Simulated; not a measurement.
BaInHO₂ in space group P4/mmm (No. 123; Ba on 1d, In on 1a, O on 2f, H on 1b), PBEsol in a plane-wave PAW code. The conduction-band minimum lies at Z, with 1 equivalent valley. Second derivatives d²E/dk² of the lowest band at one valley (eV·Å²), along Cartesian directions:

```
direction  d²E/dk²
---------  -------
[100]        36.26
[010]        36.26
[001]        45.59
[110]        36.25
[101]        40.91
[011]        40.91
```

Q: Find the principal effective masses, the density-of-states mass and the conductivity mass.

A: Off-diagonal terms follow from H_xy = H[110] − (H_xx + H_yy)/2, and m*/mₑ = 7.620 eV·Å² over each eigenvalue: 0.17, 0.21, 0.21. One valley's DOS mass (m₁m₂m₃)^(1/3) = 0.19, conductivity mass 3/(Σ 1/mᵢ) = 0.19 mₑ.

Q: What effective density of states Nc follows at 300 K for parabolic valleys?

A: Nc = 2.509e19 × 1 × (0.19)^(3/2) ≈ 2.1e18 cm⁻³.

Q: With the computed static dielectric constant 64.5 (mean of the diagonal), estimate a hydrogenic donor's binding energy and radius.

A: E = 13.606 eV × 0.19/64.5² ≈ 0.62 meV; a = 0.529 Å × ε/m* ≈ 180 Å. Semilocal masses tend to be too small when the gap is underestimated.

The start of the workflow was typed in or built on a structure type; neither database checked (COD, Materials Project) lists it. Whether it is the stable phase at ambient conditions was not checked. The cell was relaxed with PBEsol under the symmetry of its start. At this level the phase is dynamically unstable (imaginary phonons). Scalar-relativistic: spin–orbit coupling is off unless named, which matters more the heavier the elements.

Potentials: the earlier of the program's two PAW sets. The files were generated under PBE; for other functionals the program regenerates the frozen cores, and for LDA and PBEsol the local potential too.
